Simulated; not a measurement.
Given:

MoS$_{2}$:
```
CELL_PARAMETERS angstrom
      3.12776     0.00000     0.00000
     -1.56388     2.70872     0.00000
      0.00000     0.00000    12.19935
ATOMIC_POSITIONS crystal
  Mo 0.00000 0.00000 0.25000
  Mo 0.00000 0.00000 0.75000
  S  0.33333 0.66667 0.37714
  S  0.66667 0.33333 0.62286
  S  0.66667 0.33333 0.87714
  S  0.33333 0.66667 0.12286
```

This is the LDA-relaxed structure.

### Question
All from DFT-LDA with PAW potentials, unless another level is named. Estimate the electronic dielectric constant ε∞ (DFPT).

### Answer
15.4 (xx = yy), 7.06 (zz).

### Question
Next, the Born charges (a third of the trace)?

### Answer
Mo -0.97, S +0.48 e.

Space group P6_3/mmc. The workflow started from a Materials Project entry (that database holds measured and hypothetical structures alike). Its sites differ from those of the usual phase in this space group: another stacking or structure type. The cell was relaxed with LDA under the symmetry of its start; phonons on a q-mesh show no instability. The run is not spin-polarised. A crystal of weakly bound layers computed without a dispersion correction: the cell and the soft elastic constants depend strongly on that. Spin–orbit coupling is left out wherever it is not named.

Potentials: the earlier of the program's two PAW sets. The files were generated under PBE; for other functionals the program regenerates the frozen cores, and for LDA and PBEsol the local potential too.
